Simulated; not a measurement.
**Trial structures of PbBrF: starts and ends**

Theory: DFT PBE, scalar-relativistic, plane waves, PAW. All cells share a 420 eV cutoff and Γ-centred k meshes spaced about 0.3 Å⁻¹ or finer (0.25 for metals, 2π included). No spin polarisation in the final relaxations.

Each guess was relaxed in cell and atoms at zero pressure, within the symmetry of its start. All energies are static (0 K, no zero-point motion). Coordination counts Br or F atoms around Pb (for each partner element, those within 1.25 times its shortest distance or 1.15 times the sum of covalent radii, where it is the nearest in units of that sum or under 1.3; a plus sign parts groups by distance over the sum of covalent radii; the shortest distance is added where it exceeds 1.18 times the sum of covalent radii).

```csv
guess,made from,start group,V start (Å³/atom),end group,V end (Å³/atom),coordination at the end,gap on mesh (eV),E over the lowest end (meV/atom)
1,DyClO type,Pmmn,30.4,Pmmn,33.5,Pb 2+4,3.01,89
2,CeSiAg type,P-6m2,26.2,P-6m2,24.1,Pb 9 from 2.5 Å,2.82,62
3,EuZnGe type,Immm,28.4,?,?,?,?,?
4,CeCuSn type,P6_3mc,25.1,P6_3mc,27.2,Pb 7,3.24,53
5,BiBrO type,P4/nmm,21.5,P4/nmm,24.1,Pb 8 from 2.6 Å,2.67,0
```

Guess 3 as it starts:

```
Pb Br F
1.0
    -2.31098    4.00892    4.59383
     2.31098   -4.00892    4.59383
     2.31098    4.00892   -4.59383
Pb Br F
2 2 2
Direct
  0.83210 0.50000 0.33210
  0.16790 0.50000 0.66790
  0.75042 0.75042 0.00000
  0.24958 0.24958 0.00000
  0.33258 0.00000 0.33258
  0.66742 0.00000 0.66742
```

Task: Fill in the missing row: what does this guess relax into, and where does it rank?

Result: It ends in space group Immm (No. 71), with a = 4.590 Å, b = 8.236 Å, c = 8.956 Å, 28.2 Å³/atom and a gap of 2.93 eV. It lies 150 meV/atom over the lowest end, above guess 1 and so the highest of the set. Counting Br or F atoms around Pb, this end has Pb 4 and the lowest (guess 5) has Pb 8 from 2.6 Å.

```
Pb Br F
1.0
    -2.29489    4.11822    4.47823
     2.29489   -4.11822    4.47823
     2.29489    4.11822   -4.47823
Pb Br F
2 2 2
Cartesian
  0.0000 4.1182 2.1003
  2.2949 0.0000 2.3779
  0.0000 2.0369 0.0000
  0.0000 6.1995 0.0000
  0.0000 0.0000 2.8130
  0.0000 0.0000 6.1434
```

Formation energies are uncorrected and refer to the elements' standard structures at the same level (F₂ as a molecule). The references include crystalline Br.

Task: Is the lowest end bound against the elements?

Result: Yes: its formation energy is −1.661 eV/atom. A negative formation energy is needed for stability but isn't enough: competing phases decide.

No dispersion correction is applied, so the spacing and binding between layers, chains or molecules are poorly described (P4/nmm, Pmmn, Immm), and this can change margins and order among such cells. Spin–orbit coupling, which can matter for Pb, is left out. Kohn–Sham gaps at this level usually fall short of measured ones. The missing spin–orbit coupling can work the other way here. The reference form of Br is held partly by dispersion forces, which this level lacks. With atoms moved at random, P4/nmm and P-6m2 came back. Without a clear test, and held by symmetry: P6_3mc, Pmmn and Immm. The P4/nmm cell has the structure into which a cell as deposited in COD relaxes. Some candidate types were left out of the draw beforehand, so a known form may be missing.

Run times: 14 of the runs behind this (PBE cell relaxation; inputs of 3 to 6 atoms) needed 15 s to 6 min of wall time each (median 71 s), on one thread of Intel Xeon at 2.5 GHz (Skylake/Cascade Lake). Launch command: `dft run input.yaml --threads 1 --pin off --max-ram 2560MiB --backend cpu --events-out ev --progress --plain --runs-dir out`. The hosts were shared, and the program was a development build.
